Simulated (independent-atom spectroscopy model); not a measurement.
# La₂MgCu₂: electron backscattering and penetration

Material: La₂MgCu₂, density 5.733 g/cm³ (from a cell in the Crystallography Open Database). Simulated by single-scattering Monte Carlo in a thick homogeneous target (6000 tracks per energy, so values carry statistical noise): Dirac partial-wave elastic cross sections of free atoms and continuous slowing down by the Joy-Luo formula, without straggling or secondary electrons. Tracks are followed down to 3 % of the beam energy or 100 eV, whichever is larger.

Input settings:

```yaml
task: "sem"
elements: ["La", "Mg", "Cu"]
counts: [2, 1, 2]
density: 5.733   # g/cm^3
beam_energy: [2, 3, 30]   # keV
tilt: 0   # deg
```

Beam tilt 0° from the normal.

| beam (keV) | backscatter coefficient | mean exit energy / beam energy | depth holding 99 % of tracks (nm) | median deposition depth (nm) | radius holding 90 % of exits (nm) |
| --- | --- | --- | --- | --- | --- |
| 2 | 0.36 | 0.71 | 52 | 15 | 24 |
| 3 | 0.36 | 0.71 | 92 | 27 | 44 |
| 30 | 0.38 | 0.73 | 3200 | 960 | 1700 |

Run: 1.1 s of CPU time on 1 thread of Intel(R) Xeon(R) Processor @ 2.60GHz (shared host), peak memory 0.87 GiB.
